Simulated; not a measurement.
**Si$_{2}$Mo: stiffness from a series of strains**

```
CELL_PARAMETERS angstrom
-1.60000 1.60000 3.93050
1.60000 -1.60000 3.93050
1.60000 1.60000 -3.93050
ATOMIC_POSITIONS crystal
Si 0.33300 0.33300 0.00000
Si 0.66700 0.66700 0.00000
Mo 0.00000 0.00000 0.00000
```

Atom numbers follow the list: Si1, Si2, Mo3.

The cell comes from COD entry 1010282, which wasn't checked; take it as a given geometry. It is an old determination, and later ones may differ.

The calculation used DFT, PBEsol, all-electron LAPW, scalar-relativistic.

Settings: a Γ-centred 16×16×16 k mesh, Fermi–Dirac smearing of 0.08 eV, basis error target 1 meV/atom, no spin polarisation.

The strain is applied along the Cartesian axes of the cell as listed (the other components stay zero). Fractional coordinates are held (clamped ions).

σ is the change of stress from the unstrained cell, whose pressure is -2.68 GPa (positive in compression); in σ tension is positive, so slopes are stress–strain coefficients at that pressure. In a metal the k mesh adds noise.

Only quantities that a quadratic follows smoothly over the whole series are listed; rougher ones are left out.

| εxx = εyy | σzz (GPa) | σxx (GPa) |
| --- | --- | --- |
| -0.0200 | -4.14 | -11.34 |
| 0.0000 | 0.00 | 0.00 |
| 0.0100 | 1.68 | 4.87 |
| 0.0200 | 3.15 | 9.26 |

**Question.** Fit the series and read off the stiffness at zero strain.

**Answer.** Least-squares fits y = p0 + p1 x + p2 x² to the rows give σzz (GPa): p1 = 182, p2 = -1200; σxx (GPa): p1 = 515, p2 = -2600. So C13 + C23 = 182 GPa and C11 + C12 = 515 GPa, for these axes.

**Question.** One run, at εxx = εyy = -0.0100, is withheld. Predict its row.

**Answer.** The fits give -1.95, -5.42; the run gave -1.93, -5.39.

Timing: 5 timed runs behind this (inputs of 3 atoms) took 1.9 to 2.2 min of wall time each (median 1.9 min), on one thread of Arm Neoverse V1 or Intel Xeon Platinum 8259CL (Skylake/Cascade Lake). Launch command: `dft run input.yaml --threads 1 --pin off --max-ram 4096MiB --backend cpu --events-out ev --progress --plain --runs-dir out`. The hosts were shared with other jobs. The program was a development build.
